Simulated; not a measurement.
Ge:
```
Ge
1.0
    5.44864     0.00000     0.00000
    0.00000     5.44864     0.00000
    0.00000     0.00000     5.44864
Ge
8
Direct
  0.25000   0.00000   0.50000
  0.75000   0.00000   0.50000
  0.00000   0.50000   0.25000
  0.00000   0.50000   0.75000
  0.50000   0.25000   0.00000
  0.50000   0.75000   0.00000
  0.00000   0.00000   0.00000
  0.50000   0.50000   0.50000
```

Relaxed with r²SCAN+D4. Special points in fractions of this cell's reciprocal vectors: Γ (0.000, 0.000, 0.000); X (0.000, 0.500, 0.000); M (0.500, 0.500, 0.000); R (0.500, 0.500, 0.500).

**Question.** List the band energies nearest the Fermi level at these points for the unnamed program at the r²SCAN+D4 level (PAW).

**Answer.** In eV from the Fermi level; about four levels below and three above (degenerate sets whole), none deeper than 8.9 eV; points with the same levels are listed once.

```json
[
 {"k": "Γ", "below": "-0.44 -0.44 -0.44 -0.23", "above": "2.92 2.92 2.92"},
 {"k": "X", "below": "-1.99 -1.99 -0.79 -0.79", "above": "0.10 0.10 0.76 0.76"},
 {"k": "M", "below": "-3.90 -3.90 -3.09 -0.54 -0.47", "above": "0.28 0.28 0.39 0.39"},
 {"k": "R", "below": "–", "above": "0.08 0.08 0.08 0.08 0.08 0.08"}
]
```

Space group Pm-3n (A15 (β-W type)). The cell is a constructed one: a structure type filled with these elements; neither database checked (COD, Materials Project) lists it. It is not the phase usual at ambient conditions (space group No. 227). The r²SCAN+D4 relaxation kept the symmetry of its start; whether a distortion lowers the energy is not shown. Spin–orbit coupling is left out wherever it is not named.

Potentials: the earlier of the program's two PAW sets. The files were generated under PBE; for other functionals the program regenerates the frozen cores, and for LDA and PBEsol the local potential too.
